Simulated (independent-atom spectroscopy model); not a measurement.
EuGe₃Pt: photoelectron survey

Material: EuGe₃Pt, density 9.358 g/cm³ (from a cell in the Crystallography Open Database). Peak areas are calculated for a homogeneous solid (computed cross sections, dipole angular factors, TPP-2M paths, tabulated binding energies of the elements, no chemical shifts). The TPP-2M gap parameter is set to 0, which shortens the paths if the solid is an insulator. Listed are full shells bound by more than 14 eV, with kinetic energy above 150 eV and area above 1 % of the strongest (a doublet is listed only if both partners pass the cuts on binding and kinetic energy, and then whole if its stronger partner passes 1 %); Auger lines and the 2s levels of N, O and F are left out, and shallow levels are bands in real solids.

Conditions: photon energy 1486.7 eV, 45° between source and analyser.

Peaks as binding energy (eV) (assignment, relative intensity): 22.0 (Eu 5p, 3.2), 29.2 (Ge 3d5/2, 11.6), 29.8 (Ge 3d3/2, 7.9), 32.0 (Eu 5s, 1.1), 51.7 (Pt 5p3/2, 4.4), 65.3 (Pt 5p1/2, 1.8), 71.2 (Pt 4f7/2, 38.8), 74.5 (Pt 4f5/2, 30.5), 101.7 (Pt 5s, 1.8), 120.8 (Ge 3p3/2, 29.2), 124.9 (Ge 3p1/2, 15.2), 127.7 (Eu 4d5/2, 23.9), 133.0 (Eu 4d3/2, 16.6), 180.1 (Ge 3s, 13.6), 257.0 (Eu 4p3/2, 13.8), 284.0 (Eu 4p1/2, 6.3), 314.6 (Pt 4d5/2, 43.3), 331.6 (Pt 4d3/2, 29.8), 360.0 (Eu 4s, 4.9), 519.4 (Pt 4p3/2, 18.8), 609.1 (Pt 4p1/2, 6.5), 725.4 (Pt 4s, 4.9), 1127.5 (Eu 3d5/2, 75.7), 1158.6 (Eu 3d3/2, 50.4), 1217.0 (Ge 2p3/2, 100.0), 1248.1 (Ge 2p1/2, 48.4).

Q: How do the shares of the listed intensity compare with the atomic fractions?

A: Ge: 37.5 % of the intensity, 60.0 % of the atoms; Eu: 32.5 % of the intensity, 20.0 % of the atoms; Pt: 30.0 % of the intensity, 20.0 % of the atoms. Subshell cross sections and mean free paths differ from peak to peak.
